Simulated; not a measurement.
BaO$_{2}$ (MoSi2 or CaC2 type, I4/mmm) is relaxed with the unnamed program at the PBE level (PAW). What lattice parameters of the conventional cell result?

a = 3.835 Å, c = 6.923 Å.

Give the free coordinates with the occupied sites.

In one choice of origin and axes:

| atom | site | symmetry | x | y | z |
|---|---|---|---|---|---|
| Ba | 2a | 4/mmm | 0.0000 | 0.0000 | 0.0000 |
| O | 4e | 4mm | 0.0000 | 0.0000 | 0.3923 |

Is it a metal or does it have a gap at this level?

A gap of 2.31 eV, direct.

The workflow started from an entry of the Crystallography Open Database (COD). Its standing as an ambient phase is unchecked. The cell was relaxed with PBE under the symmetry of its start; its stability against distortions is not shown here. Spin–orbit coupling is left out wherever it is not named.

Potentials: the later of the program's two PAW sets.
